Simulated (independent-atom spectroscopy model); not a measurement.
X-ray reflectivity of TiN / ZnSe / SiC

Simulated: specular X-ray reflectivity by Parratt recursion with Névot-Croce roughness and Henke factors; no beam divergence or background; θ is the grazing angle of incidence, not 2θ. Photon energy 17479.3 eV; layers from the top.

| layer | density (g/cm³) | thickness (nm) | roughness of its top (nm) |
| --- | --- | --- | --- |
| TiN | 5.22 | 2.89 | 0.58 |
| ZnSe | 5.17 | 14.6 | 0.68 |
| SiC | 3.21 | substrate | 0.7 |

(θ (°), log₁₀ R): (0.080, -0.02), (0.110, -0.04), (0.140, -0.20), (0.170, -0.97), (0.200, -1.50), (0.230, -1.56), (0.260, -2.14), (0.290, -2.40), (0.320, -2.32), (0.350, -2.63), (0.380, -3.13), (0.410, -3.04), (0.440, -3.08), (0.470, -3.50), (0.500, -3.80), (0.530, -3.65), (0.560, -3.79), (0.590, -4.25), (0.620, -4.33), (0.650, -4.22), (0.680, -4.44), (0.710, -4.83), (0.740, -4.77), (0.770, -4.74), (0.800, -5.00), (0.830, -5.29), (0.860, -5.21), (0.890, -5.25), (0.920, -5.53), (0.950, -5.75), (0.980, -5.71), (1.010, -5.80), (1.040, -6.09), (1.070, -6.27), (1.100, -6.27), (1.130, -6.40), (1.160, -6.69), (1.190, -6.84), (1.220, -6.86), (1.250, -7.04)

The reflectivity stays below one half from 0.17° on. Away from its ends the grid shows 7 minima deeper than 0.02 in log₁₀ R, and log₁₀ R is -7.0 at 1.25°. Above the critical angle this step would barely resolve the fastest fringes.
